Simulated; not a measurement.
Clean, relaxed (100) surface of LiPb, space group Pm-3m (No. 221) (top face towards +c; atoms held fixed, by place in the list: 1, 2, 3):

```
CELL_PARAMETERS angstrom
3.57614 0.00000 0.00000
0.00000 3.57614 0.00000
0.00000 0.00000 25.94035
ATOMIC_POSITIONS crystal
Li 0.50000 0.50000 0.32767
Pb 0.00000 0.00000 0.39660
Li 0.50000 0.50000 0.46553
Pb 0.00000 0.00000 0.53651
Li 0.50000 0.50000 0.59992
Pb 0.00000 0.00000 0.66750
```

These are results of an electronic-structure code, DFT PBE, scalar-relativistic, plane waves, PAW, not measurements. Plane waves to 420 eV, a k mesh through Γ of 8×8×1 on the computed 6-atom cell and Gaussian smearing (0.10 eV); no spin polarisation. A dipole correction removes the field between periodic images along c.

N$_{2}$ is adsorbed on the top face, one adsorbate per 12.8 Å², and relaxed from 3 starting sites (fractions of a and b). E_ads counts from the clean slab and the free adsorbate (spin-polarised where it has unpaired electrons); negative means bound. Heights count from the highest slab atom after relaxation. With the adsorbate the cell is lengthened along c to keep the vacuum.

```csv
start,ends at,height (Å)
"top (Pb) at (0.00, 0.00)",not bound,4.49
"bridge (Pb-Pb) at (0.00, 0.50)",not bound,4.20
"hollow (over Li) at (0.50, 0.50)",not bound,3.70
```

It doesn't bind at this level of theory (ends above -0.1 eV count as unbound; no dispersion correction).

Each end is the local minimum or symmetric point that its start leads to.

Wall times, where recorded: PBE cell relaxation (2 atoms), 3.5 s on 2 threads of Intel Xeon 6975P-C (Granite Rapids); PBE relaxation (5 runs, 2 to 8 atoms), 28 s to 8 min each on one thread (processor not recorded). This isn't a like-for-like benchmark. Some hosts were shared, and the program was a development build.
